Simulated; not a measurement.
B:
```cif
data_B4
_chemical_formula_sum 'B4'
_space_group_name_H-M_alt 'P 1'
_space_group_IT_number 1
_cell_length_a 4.01198
_cell_length_b 4.01198
_cell_length_c 4.01198
_cell_angle_alpha 109.471
_cell_angle_beta 109.471
_cell_angle_gamma 109.471
loop_
_space_group_symop_operation_xyz
  'x, y, z'
loop_
_atom_site_label
_atom_site_type_symbol
_atom_site_fract_x
_atom_site_fract_y
_atom_site_fract_z
_atom_site_occupancy
B1 B 0.00000 0.25000 0.50000 1
B2 B 0.25000 0.50000 0.00000 1
B3 B 0.50000 0.00000 0.25000 1
B4 B 0.25000 0.25000 0.25000 1
```

Relaxed with PBEsol.

**Question.** Which orbitals make up the states near the band edges in DFT-PBEsol with PAW potentials?

**Answer.** Top 1 eV of the valence band: B 2p 97 %. Bottom 1 eV of the conduction band: B 2p 91 %, B 2s 8 %. Projections are on Löwdin-orthogonalised atomic valence shells; empty p or d shells of many metals are not among them.

**Question.** Tabulate the density of states.

**Answer.** States/eV per cell of 4 atoms, in 0.25 eV bins, energy from the valence-band maximum.

| E (eV) | total | B 2p | B 2s |
|---|---|---|---|
| -7.87 | 0.16 | 0.07 | 0.09 |
| -7.62 | 0.54 | 0.26 | 0.27 |
| -7.37 | 1.74 | 0.92 | 0.79 |
| -7.12 | 1.65 | 0.88 | 0.75 |
| -6.87 | 0.97 | 0.53 | 0.43 |
| -6.62 | 0.73 | 0.40 | 0.32 |
| -6.37 | 0.61 | 0.34 | 0.26 |
| -6.12 | 0.54 | 0.31 | 0.22 |
| -5.87 | 0.53 | 0.32 | 0.21 |
| -5.62 | 0.57 | 0.36 | 0.21 |
| -5.37 | 0.70 | 0.46 | 0.22 |
| -5.12 | 1.01 | 0.73 | 0.27 |
| -4.87 | 1.63 | 1.26 | 0.34 |
| -4.62 | 1.54 | 1.18 | 0.33 |
| -4.37 | 1.40 | 1.08 | 0.31 |
| -4.12 | 0.95 | 0.73 | 0.20 |
| -3.87 | 0.70 | 0.56 | 0.14 |
| -3.62 | 0.61 | 0.51 | 0.10 |
| -3.37 | 0.60 | 0.52 | 0.08 |
| -3.12 | 1.65 | 1.55 | 0.07 |
| -2.87 | 2.19 | 2.06 | 0.10 |
| -2.62 | 1.94 | 1.83 | 0.09 |
| -2.37 | 2.11 | 1.97 | 0.12 |
| -2.12 | 3.27 | 3.04 | 0.21 |
| -1.87 | 1.59 | 1.49 | 0.09 |
| -1.62 | 1.02 | 0.97 | 0.04 |
| -1.37 | 1.11 | 1.06 | 0.05 |
| -1.12 | 2.18 | 2.06 | 0.10 |
| -0.87 | 3.13 | 3.02 | 0.09 |
| -0.62 | 1.55 | 1.50 | 0.04 |
| -0.37 | 0.82 | 0.80 | 0.02 |
| -0.12 | 0.41 | 0.41 | 0.01 |
| 0.13 | 0.00 | 0.00 | 0.00 |
| 0.38 | 0.00 | 0.00 | 0.00 |
| 0.63 | 0.00 | 0.00 | 0.00 |
| 0.88 | 0.00 | 0.00 | 0.00 |
| 1.13 | 0.00 | 0.00 | 0.00 |
| 1.38 | 0.15 | 0.14 | 0.01 |
| 1.63 | 0.71 | 0.65 | 0.06 |
| 1.88 | 0.97 | 0.88 | 0.08 |
| 2.13 | 1.28 | 1.16 | 0.11 |
| 2.38 | 1.77 | 1.60 | 0.16 |
| 2.63 | 3.13 | 2.82 | 0.28 |
| 2.88 | 1.74 | 1.58 | 0.14 |
| 3.13 | 1.32 | 1.21 | 0.09 |
| 3.38 | 1.60 | 1.47 | 0.11 |
| 3.63 | 3.24 | 2.92 | 0.26 |
| 3.88 | 2.46 | 2.24 | 0.16 |
| 4.13 | 2.42 | 2.28 | 0.09 |
| 4.38 | 1.91 | 1.77 | 0.09 |
| 4.63 | 1.15 | 1.05 | 0.06 |
| 4.88 | 0.14 | 0.12 | 0.01 |
| 5.13 | 0.12 | 0.11 | 0.00 |
| 5.38 | 0.46 | 0.42 | 0.01 |
| 5.63 | 0.92 | 0.84 | 0.02 |
| 5.88 | 1.10 | 1.01 | 0.03 |
| 6.13 | 1.19 | 1.10 | 0.04 |

Space group I4_132. The start of the workflow was typed in or built on a structure type; neither database checked (COD, Materials Project) lists it. It is not the phase usual at ambient conditions (space group No. 166). The cell was relaxed with PBEsol under the symmetry of its start; phonons on a q-mesh show weakly imaginary modes.

Potentials: the earlier of the program's two PAW sets. The files were generated under PBE; for other functionals the program regenerates the frozen cores, and for LDA and PBEsol the local potential too.
